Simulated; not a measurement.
A starting guess for NbSi:

```yaml
crystal:
  lattice:
    - [3.49003, 0.00000, 0.00000]
    - [-1.74502, 3.02246, 0.00000]
    - [0.00000, 0.00000, 3.40610]
  atoms:
    - { symbol: Nb, position: [0.00000, 0.00000, 0.00000] }
    - { symbol: Si, position: [0.66667, 0.33333, 0.50000] }
```

Question: What pressure does PBE in a plane-wave PAW code find here?

Answer: -4.7 GPa.

Question: Cell and atoms are relaxed under the start's symmetry. What changes?

Answer: The volume shrinks by 9.8 % and the energy changes by -188 meV/atom; space group P-6m2. Structure at the end of this first relaxation, on a coarse k-mesh:
```yaml
crystal:
  lattice:
    - [3.03534, 0.00000, 0.00000]
    - [-1.51767, 2.62868, 0.00000]
    - [0.00000, 0.00000, 4.05961]
  atoms:
    - { symbol: Nb, position: [0.00000, 0.00000, 0.00000] }
    - { symbol: Si, position: [0.66667, 0.33333, 0.50000] }
```

The cell is a constructed one: a structure type filled with these elements; neither database checked (COD, Materials Project) lists it. Whether it is the stable phase at ambient conditions was not checked. The PBE relaxation kept the symmetry of its start; its stability against distortions is not shown here. The run is not spin-polarised.

Potentials: the later of the program's two PAW sets.
